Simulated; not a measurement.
The geometry is COD entry 1510298, unchecked; take it as a test cell. The listed cell was then made from it by scaling, straining or moving an atom.

ThSiAu: DFT, r2SCAN, PAW with the program's default frozen-core files, scalar-relativistic.

The relaxation starts from this cell:

```
CELL_PARAMETERS angstrom
4.31606 0.00000 0.00000
-2.15803 3.73782 0.00000
0.00000 0.00000 4.21880
ATOMIC_POSITIONS crystal
Th 0.00000 0.00000 0.00000
Si 0.33333 0.66667 0.50000
Au 0.66667 0.33333 0.50000
```

Output:

```
Au, Th: output.efg is read without spin–orbit coupling, which moves field gradients at and beside such atoms by some per cent and up to a factor of two; PAW files take it under magnetization.noncollinear and magnetization.spin_orbit
Engine: dft
Pseudopotentials: kind: paw
Pseudopotential: Th, paw, valence charge 12, recommended cutoff 500 eV (meta_gga)
Pseudopotential: Si, paw, valence charge 4, recommended cutoff 500 eV (meta_gga)
Pseudopotential: Au, paw, valence charge 19, recommended cutoff 500 eV (meta_gga)
Functional definition: r2SCAN
  parameter k0 = 0.174
  parameter k1 = 0.065
  parameter a1 = 4.9479
  exchange = r2scan_x(k0 = k0, k1 = k1, a1 = a1)
  correlation = r2scan_c
Crystal: 3 atoms, lattice volume = 68.060 Å³
Basis set: ecut = 500 eV, 1725 PW (Γ), exchange–correlation on 128×128×128 points (64 copies of the dense FFT grid, shifted against one another)
Bands: 22, of which v1, the nominal top of the filled ones, is band 18 counted from 1 (17 counted from 0)
Symmetry: 12 space group operations
Space group: P-6m2 (ITA 187), of the structure as read, at distance tolerance 4.1e-5 Å
k-points: 60 of 648 (time reversal used)
Non-local potential: Th, projectors of the file, l = 0: 3, l = 1: 2, l = 2: 2, l = 3: 3
Non-local potential: Si, projectors of the file, l = 0: 2, l = 1: 2, l = 2: 2
Non-local potential: Au, projectors of the file, l = 0: 3, l = 1: 2, l = 2: 2, l = 3: 1
PAW form: soft (Blöchl's): semilocal exchange-correlation on the pseudo side does not see the compensation charge
PAW frozen core: Th, regenerated for the run's functional (the file was generated under x = pbe(κ = 0.804, μ = 0.2195149727645171), c = pbe(β = 0.06672455060314922))
PAW frozen core: Si, regenerated for the run's functional (the file was generated under x = pbe(κ = 0.804, μ = 0.2195149727645171), c = pbe(β = 0.06672455060314922))
PAW frozen core: Au, regenerated for the run's functional (the file was generated under x = pbe(κ = 0.804, μ = 0.2195149727645171), c = pbe(β = 0.06672455060314922))
PAW one-centre angular grid: Th, 974 points (default); XC on 160 Gauss nodes
PAW one-centre angular grid: Si, 302 points (default); XC on 160 Gauss nodes
PAW one-centre angular grid: Au, 590 points (default); XC on 160 Gauss nodes
Initial density: superposition of atomic densities (neutral atoms: chi_scale 0, normalization atom), corrected by the library's trained network
Initial wavefunctions: pseudopotential atomic-orbital guess
Functional: x = r2scan, c = r2scan; τ floored in thin density (d = 2e-4 eV/Å³)
SCF iter   1: F=—  HF=-27049.648027 eV  |F-HF|=—  |Δ(HF+E_count)|=         —  Δρ=1.14e-2  dr2=2.05e-1  dr2_τ=3.61e-2  ethr=1.77e-3  ⟨swp⟩=5.7  Hψ=5418  notcnv=0
preconditioner: auto → Kerker (q_TF=auto, 2.442 Å⁻¹)  [metal: Δε(μ)=0.074 eV  Ē_g=10.045 eV  σ=0.050 eV  W_gap=0.32  n_scr=20 (ndim 8)  ℏωp=22.5 eV  f_vac=0.000  D(μ)=1.80/eV (n_scr^D=8)]
SCF iter   2: F=—  HF=-27049.678039 eV  |F-HF|=—  |Δ(HF+E_count)|=   3.00e-2  Δρ=5.33e-3  dr2=4.57e-2  dr2_τ=3.58e-3  ethr=5.86e-4  ⟨swp⟩=3.2  Hψ=2775  notcnv=0
SCF iter   3: F=—  HF=-27049.673076 eV  |F-HF|=—  |Δ(HF+E_count)|=   4.96e-3  Δρ=2.27e-3  dr2=6.47e-3  dr2_τ=2.92e-4  ethr=1.31e-4  ⟨swp⟩=3.1  Hψ=2159  notcnv=0
SCF iter   4: F=—  HF=-27049.673474 eV  |F-HF|=—  |Δ(HF+E_count)|=   3.98e-4  Δρ=7.01e-4  dr2=3.85e-4  dr2_τ=1.54e-5  ethr=1.85e-5  ⟨swp⟩=2.8  Hψ=2282  notcnv=0
SCF iter   5: F=—  HF=-27049.673655 eV  |F-HF|=—  |Δ(HF+E_count)|=   1.81e-4  Δρ=1.78e-4  dr2=3.48e-5  dr2_τ=1.67e-6  ethr=1.10e-6  ⟨swp⟩=2.1  Hψ=2056  notcnv=0
SCF iter   6: F=—  HF=-27049.673671 eV  |F-HF|=—  |Δ(HF+E_count)|=   1.69e-5  Δρ=4.97e-5  dr2=2.82e-6  dr2_τ=7.45e-8  ethr=9.94e-8  ⟨swp⟩=2.0  Hψ=2085  notcnv=0
SCF iter   7: F=—  HF=-27049.673672 eV  |F-HF|=—  |Δ(HF+E_count)|=   8.74e-7  Δρ=1.56e-5  dr2=2.54e-7  dr2_τ=5.89e-9  ethr=8.05e-9  ⟨swp⟩=2.0  Hψ=2079  notcnv=0
SCF iter   8: F=-27049.673672 eV  HF=-27049.673672 eV  |F-HF|=1.57e-9  |Δ(HF+E_count)|=   1.16e-7  Δρ=3.77e-6  dr2=1.07e-8  dr2_τ=8.00e-10  ethr=2.86e-10  ⟨swp⟩=5.1  Hψ=4977  notcnv=0
SCF 1 converged in 8 iterations: F = -27049.673672 eV  dr2 = 1.07e-8
  greatest PAW one-centre occupation: 1.003 electrons in one spin orbital (limit 2), on the Au atom at site 2 (counted from 0), in its partial waves of l = 0
relax step   1: F+E_penalty+E_count = -27049.67367240 eV  Δ(F+E_penalty+E_count) = +0.000e0 eV  max|allowed force component| = 2.961e-16 eV/Å  Δτ_max = 0.0000 Å  P = -2.377 GPa  Ω = 68.060 Å³  (8 SCF iters, dr2 threshold 1.00e-7 eV, accepted)
Crystal: 3 atoms, lattice volume = 65.467 Å³
Basis set: ecut = 500 eV, 1653 PW (Γ), exchange–correlation on 128×128×128 points (64 copies of the dense FFT grid, shifted against one another)
Initial density: handed on by an earlier stage of this run
Initial wavefunctions: those handed on with the density
iter 1 solved again at ethr=2.10e-4 eV; its pass at ethr=3.10e-3 eV (dr2=7.34e-2 eV) is discarded
SCF iter   1: F=—  HF=-27049.623507 eV  |F-HF|=—  |Δ(HF+E_count)|=         —  Δρ=7.34e-3  dr2=7.52e-2  dr2_τ=3.93e-2  ethr=2.10e-4  ⟨swp⟩=1.1  Hψ=8662  notcnv=0
preconditioner: auto → Kerker (q_TF=auto, 2.458 Å⁻¹)  [metal: Δε(μ)=0.013 eV  Ē_g=9.835 eV  σ=0.050 eV  W_gap=0.06  n_scr=20 (ndim 8)  ℏωp=22.9 eV  f_vac=0.000  D(μ)=2.32/eV (n_scr^D=20)]
SCF iter   2: F=—  HF=-27049.673498 eV  |F-HF|=—  |Δ(HF+E_count)|=   5.00e-2  Δρ=2.34e-3  dr2=5.79e-3  dr2_τ=1.79e-3  ethr=2.10e-4  ⟨swp⟩=2.0  Hψ=2100  notcnv=0
SCF iter   3: F=—  HF=-27049.672865 eV  |F-HF|=—  |Δ(HF+E_count)|=   6.33e-4  Δρ=1.23e-3  dr2=1.34e-3  dr2_τ=6.18e-5  ethr=1.65e-5  ⟨swp⟩=2.6  Hψ=1889  notcnv=0
SCF iter   4: F=—  HF=-27049.672642 eV  |F-HF|=—  |Δ(HF+E_count)|=   2.23e-4  Δρ=2.02e-4  dr2=3.37e-5  dr2_τ=1.64e-6  ethr=3.82e-6  ⟨swp⟩=2.0  Hψ=2373  notcnv=0
SCF iter   5: F=—  HF=-27049.672640 eV  |F-HF|=—  |Δ(HF+E_count)|=   2.17e-6  Δρ=5.99e-5  dr2=4.00e-6  dr2_τ=1.06e-7  ethr=9.62e-8  ⟨swp⟩=2.5  Hψ=2122  notcnv=0
SCF iter   6: F=-27049.672641 eV  HF=-27049.672641 eV  |F-HF|=1.39e-7  |Δ(HF+E_count)|=   9.87e-7  Δρ=1.74e-5  dr2=2.66e-7  dr2_τ=1.06e-8  ethr=8.57e-10  ⟨swp⟩=3.9  Hψ=6025  notcnv=0
SCF 2 converged in 6 iterations: F = -27049.672641 eV  dr2 = 2.66e-7
relax step   2: F+E_penalty+E_count = -27049.67264135 eV  Δ(F+E_penalty+E_count) = +1.031e-3 eV  max|allowed force component| = 1.974e-16 eV/Å  Δτ_max = 0.0000 Å  P = +2.695 GPa  Ω = 65.467 Å³  energy of the carried Pulay correction = +7.389e-4 eV  (6 SCF iters, dr2 threshold 3.00e-7 eV, rejected (line search))
Crystal: 3 atoms, lattice volume = 66.882 Å³
Basis set: ecut = 500 eV, 1677 PW (Γ), exchange–correlation on 128×128×128 points (64 copies of the dense FFT grid, shifted against one another)
iter 1 solved again at ethr=6.66e-5 eV; its pass at ethr=3.10e-3 eV (dr2=2.33e-2 eV) is discarded
SCF iter   1: F=—  HF=-27049.664927 eV  |F-HF|=—  |Δ(HF+E_count)|=         —  Δρ=4.11e-3  dr2=2.41e-2  dr2_τ=1.34e-2  ethr=6.66e-5  ⟨swp⟩=1.0  Hψ=8665  notcnv=0
preconditioner: auto → Kerker (q_TF=auto, 2.449 Å⁻¹)  [metal: Δε(μ)=0.005 eV  Ē_g=9.890 eV  σ=0.050 eV  W_gap=0.02  n_scr=20 (ndim 8)  ℏωp=22.7 eV  f_vac=0.000  D(μ)=2.02/eV (n_scr^D=20)]
SCF iter   2: F=—  HF=-27049.684298 eV  |F-HF|=—  |Δ(HF+E_count)|=   1.94e-2  Δρ=1.41e-3  dr2=2.27e-3  dr2_τ=5.85e-4  ethr=6.66e-5  ⟨swp⟩=2.0  Hψ=2080  notcnv=0
SCF iter   3: F=—  HF=-27049.684021 eV  |F-HF|=—  |Δ(HF+E_count)|=   2.77e-4  Δρ=7.60e-4  dr2=6.19e-4  dr2_τ=2.45e-5  ethr=6.49e-6  ⟨swp⟩=2.0  Hψ=1677  notcnv=0
SCF iter   4: F=—  HF=-27049.683908 eV  |F-HF|=—  |Δ(HF+E_count)|=   1.13e-4  Δρ=1.44e-4  dr2=1.75e-5  dr2_τ=5.77e-7  ethr=1.77e-6  ⟨swp⟩=2.0  Hψ=2373  notcnv=0
SCF iter   5: F=—  HF=-27049.683872 eV  |F-HF|=—  |Δ(HF+E_count)|=   3.62e-5  Δρ=4.35e-5  dr2=1.96e-6  dr2_τ=7.62e-8  ethr=5.01e-8  ⟨swp⟩=2.5  Hψ=2169  notcnv=0
SCF iter   6: F=—  HF=-27049.683881 eV  |F-HF|=—  |Δ(HF+E_count)|=   9.40e-6  Δρ=1.18e-5  dr2=1.28e-7  dr2_τ=7.72e-9  ethr=5.61e-9  ⟨swp⟩=2.0  Hψ=1906  notcnv=0
SCF iter   7: F=—  HF=-27049.683881 eV  |F-HF|=—  |Δ(HF+E_count)|=   8.90e-8  Δρ=3.14e-6  dr2=7.18e-9  dr2_τ=8.54e-10  ethr=3.65e-10  ⟨swp⟩=2.0  Hψ=2041  notcnv=0
SCF iter   8: F=—  HF=-27049.683881 eV  |F-HF|=—  |Δ(HF+E_count)|=   9.38e-9  Δρ=8.73e-7  dr2=3.67e-10  dr2_τ=1.02e-11  ethr=2.05e-11  ⟨swp⟩=2.0  Hψ=2052  notcnv=0
SCF iter   9: F=—  HF=-27049.683881 eV  |F-HF|=—  |Δ(HF+E_count)|=  8.69e-10  Δρ=2.68e-7  dr2=4.86e-11  dr2_τ=2.83e-12  ethr=1.00e-12  ⟨swp⟩=7.8  Hψ=7129  notcnv=0
SCF iter  10: F=-27049.683881 eV  HF=-27049.683881 eV  |F-HF|=1.82e-11  |Δ(HF+E_count)|=  2.91e-11  Δρ=4.97e-8  dr2=1.91e-12  dr2_τ=1.33e-13  ethr=1.00e-12  ⟨swp⟩=6.7  Hψ=6185  notcnv=0
SCF 3 converged in 10 iterations: F = -27049.683881 eV  dr2 = 1.91e-12
relax step   3: F+E_penalty+E_count = -27049.68388112 eV  Δ(F+E_penalty+E_count) = -1.021e-2 eV  max|allowed force component| = 1.295e-16 eV/Å  Δτ_max = 0.0000 Å  P = -0.089 GPa  Ω = 66.882 Å³  energy of the carried Pulay correction = +3.295e-4 eV  (10 SCF iters, accepted)
Crystal: 3 atoms, lattice volume = 66.846 Å³
iter 1 solved again at ethr=3.58e-8 eV; its pass at ethr=3.10e-3 eV (dr2=1.25e-5 eV) is discarded
SCF iter   1: F=—  HF=-27049.683888 eV  |F-HF|=—  |Δ(HF+E_count)|=         —  Δρ=1.20e-4  dr2=1.52e-5  dr2_τ=2.51e-5  ethr=3.58e-8  ⟨swp⟩=2.2  Hψ=8631  notcnv=0
preconditioner: auto → Kerker (q_TF=auto, 2.449 Å⁻¹)  [metal: Δε(μ)=0.009 eV  Ē_g=9.840 eV  σ=0.050 eV  W_gap=0.04  n_scr=20 (ndim 8)  ℏωp=22.7 eV  f_vac=0.000  D(μ)=2.04/eV (n_scr^D=20)]
SCF iter   2: F=—  HF=-27049.683914 eV  |F-HF|=—  |Δ(HF+E_count)|=   2.59e-5  Δρ=4.80e-5  dr2=1.49e-6  dr2_τ=3.75e-7  ethr=3.58e-8  ⟨swp⟩=2.0  Hψ=2314  notcnv=0
SCF iter   3: F=—  HF=-27049.683914 eV  |F-HF|=—  |Δ(HF+E_count)|=   3.69e-8  Δρ=2.33e-5  dr2=3.31e-7  dr2_τ=1.86e-8  ethr=4.24e-9  ⟨swp⟩=2.3  Hψ=1821  notcnv=0
SCF iter   4: F=-27049.683914 eV  HF=-27049.683914 eV  |F-HF|=3.65e-9  |Δ(HF+E_count)|=   3.01e-8  Δρ=3.87e-6  dr2=1.37e-8  dr2_τ=3.43e-10  ethr=1.17e-10  ⟨swp⟩=3.2  Hψ=5772  notcnv=0
SCF 4 converged in 4 iterations: F = -27049.683914 eV  dr2 = 1.37e-8
relax step   4: F+E_penalty+E_count = -27049.68391436 eV  Δ(F+E_penalty+E_count) = -3.324e-5 eV  max|allowed force component| = 7.401e-17 eV/Å  Δτ_max = 0.0000 Å  P = +0.001 GPa  Ω = 66.846 Å³  energy of the carried Pulay correction = +3.393e-4 eV  (4 SCF iters, dr2 threshold 4.09e-8 eV, accepted)
Initial wavefunctions: pseudopotential atomic-orbital guess (no wavefunctions were taken with the density)
iter 1 solved again at ethr=2.05e-7 eV; its pass at ethr=3.10e-3 eV (dr2=7.16e-5 eV) is discarded
SCF iter   1: F=—  HF=-27049.683574 eV  |F-HF|=—  |Δ(HF+E_count)|=         —  Δρ=3.06e-5  dr2=7.72e-8  dr2_τ=6.25e-7  ethr=2.05e-7  ⟨swp⟩=3.5  Hψ=9417  notcnv=0
preconditioner: auto → Kerker (q_TF=auto, 2.449 Å⁻¹)  [metal: Δε(μ)=0.009 eV  Ē_g=9.841 eV  σ=0.050 eV  W_gap=0.04  n_scr=20 (ndim 8)  ℏωp=22.7 eV  f_vac=0.000  D(μ)=2.04/eV (n_scr^D=20)]
SCF iter   2: F=—  HF=-27049.683578 eV  |F-HF|=—  |Δ(HF+E_count)|=   4.17e-6  Δρ=1.62e-5  dr2=2.37e-8  dr2_τ=3.77e-8  ethr=2.21e-10  ⟨swp⟩=2.9  Hψ=2872  notcnv=0
SCF iter   3: F=—  HF=-27049.683578 eV  |F-HF|=—  |Δ(HF+E_count)|=   7.15e-8  Δρ=1.60e-6  dr2=1.63e-9  dr2_τ=3.70e-10  ethr=6.77e-11  ⟨swp⟩=2.0  Hψ=2135  notcnv=0
SCF iter   4: F=—  HF=-27049.683578 eV  |F-HF|=—  |Δ(HF+E_count)|=   1.69e-9  Δρ=6.52e-7  dr2=4.17e-10  dr2_τ=1.12e-11  ethr=4.67e-12  ⟨swp⟩=2.0  Hψ=2075  notcnv=0
SCF iter   5: F=—  HF=-27049.683578 eV  |F-HF|=—  |Δ(HF+E_count)|=  2.80e-10  Δρ=3.07e-7  dr2=6.67e-11  dr2_τ=1.49e-11  ethr=1.19e-12  ⟨swp⟩=2.0  Hψ=2002  notcnv=0
SCF iter   6: F=-27049.683578 eV  HF=-27049.683578 eV  |F-HF|=3.64e-12  |Δ(HF+E_count)|=  1.46e-11  Δρ=8.34e-8  dr2=4.63e-12  dr2_τ=6.09e-13  ethr=1.00e-12  ⟨swp⟩=6.6  Hψ=6211  notcnv=0
SCF 5 converged in 6 iterations: F = -27049.683578 eV  dr2 = 4.63e-12
relax step   5: F+E_penalty+E_count = -27049.68357798 eV  Δ(F+E_penalty+E_count) = +3.364e-4 eV  max|allowed force component| = 1.727e-16 eV/Å  Δτ_max = 0.0000 Å  P = -0.001 GPa  Ω = 66.846 Å³  stress off target by 2.09e-3 GPa  SCF on the basis re-selected at this cell (its energy is not comparable with the rows above)  (6 SCF iters)
basis re-selected at this cell: Δ(F+E_penalty+E_count) = +3.364e-4 eV, ΔP = -0.002 GPa vs the last step (what re-selecting the basis moved, of the pressure what is left beyond the Pulay correction that the steps carried, after the strain that the cell walked since its last selection, with what the two solves' SCF thresholds leave and, on support functions, any second-order correction that the steps lacked; it is no measure of the basis error at this ecutwfc). This SCF's stress stands 2.09e-3 GPa from its target on what of the cell is left free (relax.cell.stress_tol is 5.00e-2 GPa) and its largest allowed force component is 1.73e-16 eV/Å (relax.f_tol is 5.00e-3 eV/Å): within both
SCF converged after 6 iterations
Free energy (F): -27049.683578 eV
Harris-Foulkes:  -27049.683578 eV  (|F-HF|=3.64e-12)
Internal energy: -27049.666682 eV  (E = F + TS)
E sigma→0 (E₀):  -27049.675130 eV
Entropy (-TS):   -0.016896 eV (-5.632 meV/atom)
Fermi energy:    15.087731 eV
--- Per-component energies (eV) ---
  E_band       = -333.362306
  E_kinetic    = 868.467417
  E_local      = -3025.876976  (includes V_loc(G=0)·N_el)
  E_nonlocal   = 249.368668
  E_hartree    = 1255.954968
  E_xc         = -644.849829
  E_vxc        = -556.068210  (∫ρ·V_xc dr)
  E_paw        = -22321.465172  (= ΣΔE_a)
  E_vpaw       = -414.551207  (= ΣTr[D̂ρ^β])
  E_aug_tail   = 0.000672  (compensation charges beyond the density's cutoff)
  E_vtau       = 33.387486  (kinetic-family band-sum trace: ∫τ·v_τ [+ j·A + Jᵃ·Aᵃ] dr)
  E_ewald      = -3431.161471
  E_core_change = -0.104957  (= ΣΔE_core)
  E_smearing   = -0.016896  (= −TS)
  E_closure    = 0.000000  (closes the sum)
  Σ components = -27049.683578   (vs F -27049.683578, Δ=0.00e0)
--- Forces (eV/Å), atoms counted from 1 ---
  atom   1  Th     0.00000000    -0.00000000     0.00000000
  atom   2  Si     0.00000000    -0.00000000     0.00000000
  atom   3  Au    -0.00000000     0.00000000     0.00000000
  max |Σ_I F_I| component: 7.40e-17 eV/Å
--- Stress (GPa, compression-positive) ---
       -0.002094      -0.000000       0.000000
       -0.000000      -0.002094       0.000000
        0.000000       0.000000       0.000582
  P = ⅓ Tr σ = -0.0012 GPa (-0.012 kbar)
--- PAW observables at the nuclei: V_zz in 10²¹ V/m², potentials from the cell's mean, atoms counted from 1 ---
  atom   1  Th V_zz =    +5.050392   η = 0.0000   by run symmetry: allowed
            electrostatic potential = -20419.179166 V   contact ρ = 31061885.032541 e/Å³
  atom   2  Si V_zz =    -1.604209   η = 0.0000   by run symmetry: allowed
            electrostatic potential = -1369.421968 V   contact ρ = 12788.835260 e/Å³
  atom   3  Au V_zz =   +11.228407   η = 0.0000   by run symmetry: allowed
            electrostatic potential = -16456.436763 V   contact ρ = 13073134.803228 e/Å³
--- Relaxed structure (4 steps of the walk, 3 accepted, 1 SCFs on fresh bases) ---
  F+E_penalty+E_count = -27049.68357798 eV   max|allowed force component| = 1.727e-16 eV/Å   (the final SCF, on the basis selected at the relaxed cell)
  cell:  # Å, volume = 66.8457 Å³
    - [4.283608823305718, -2.865040929019626e-11, 0.0]
    - [-2.1418044116280472, 3.7097140608722445, 0.0]
    - [0.0, 0.0, 4.206521850028772]
  atoms:
    - { symbol: Th, position: [3.760277904877707e-35, -1.603016516089441e-34, 0.0] }
    - { symbol: Si, position: [0.33333333333333326, 0.6666666666666666, 0.49999999999999994] }
    - { symbol: Au, position: [0.6666666666666665, 0.3333333333333332, 0.49999999999999994] }
```

The run behind this (3 atoms in its input) took 75 s (wall time) on one thread (processor not recorded). Command: `dft run input.yaml --threads 1 --pin off --max-ram 3072MiB --backend cpu --events-out ev --progress --plain --runs-dir out`. The program was a development build.
